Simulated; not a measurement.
**AlB2 (space group P6/mmm), energy over volume and axial ratio**

AlB$_{2}$ (space group P6/mmm)

```xyz
3
Lattice="3.0079 0.0000 0.0000 -1.5040 2.6049 0.0000 0.0000 0.0000 3.2898" Properties=species:S:1:pos:R:3 pbc="T T T"
Al     0.0000     0.0000     0.0000
B      1.5040     0.8683     1.6449
B      0.0000     1.7366     1.6449
```

Two coordinates are scanned: the volume, and the ratio of the stretch along z (the conventional c axis) to the stretch across it. Atoms keep their fractional coordinates.

Calculation: PBE (plane waves to 420 eV, PAW, scalar-relativistic). k mesh 18×18×14 (Γ-centred), Fermi-Dirac smearing 0.05 eV. E stands for the smeared free energy. Stress and pressure are positive under compression. With partly filled bands, the response to shear is sensitive to the k mesh, so small differences along c/a are uncertain. AlB2 was relaxed with its symmetry unable to fall. The zero of ΔE is the relaxed starting cell.

ΔE (eV/atom), with V/V₀ across and (c/a)/(c/a)₀ down:

```
(c/a)/(c/a)₀ \ V/V₀  0.920  0.947  0.973  1.000  1.027  1.053  1.080
-------------------  -----  -----  -----  -----  -----  -----  -----
0.920                0.082  0.067  0.061  0.063  0.071  0.086  0.107
0.947                0.050  0.033  0.025  0.026  0.033  0.047  0.066
0.973                0.036  0.017  0.007  0.006  0.011  0.023  0.041
1.000                0.037  0.016  0.004  0.000  0.003  0.013  0.029
1.027                0.051  0.026  0.012  0.006  0.007  0.014  0.028
1.053                0.075  0.048  0.031  0.022  0.020  0.025  0.036
1.080                0.110  0.079  0.059  0.047  0.042  0.044  0.052
```

σzz − σxx (GPa), with V/V₀ across and (c/a)/(c/a)₀ down:

```csv
(c/a)/(c/a)₀ \ V/V₀,0.920,0.947,0.973,1.000,1.027,1.053,1.080
0.920,43.2,43.6,43.9,44.1,44.2,44.3,44.2
0.947,24.2,25.5,26.6,27.6,28.5,29.3,29.9
0.973,6.8,9.1,11.1,12.9,14.5,15.9,17.2
1.000,-8.6,-5.5,-2.6,0.0,2.2,4.2,6.0
1.027,-22.3,-18.5,-15.0,-11.8,-8.8,-6.0,-3.5
1.053,-35.7,-31.1,-26.9,-23.0,-19.4,-16.0,-12.9
1.080,-48.4,-42.8,-37.7,-33.1,-29.0,-25.3,-22.0
```

What the scan shows:

- Modulus against c/a change at fixed volume, (3/4V)·∂²E/∂(ln c/a)² (fit, atoms clamped) = 230 GPa
- Lowest place on the grid = V/V₀ = 1.000, (c/a)/(c/a)₀ = 1.000 (0 meV/atom)
- Highest place on the grid = V/V₀ = 0.920, (c/a)/(c/a)₀ = 1.080 (110 meV/atom)

(A scan under strain: stresses follow from slopes of the energy per volume, elastic moduli from its curvatures.)
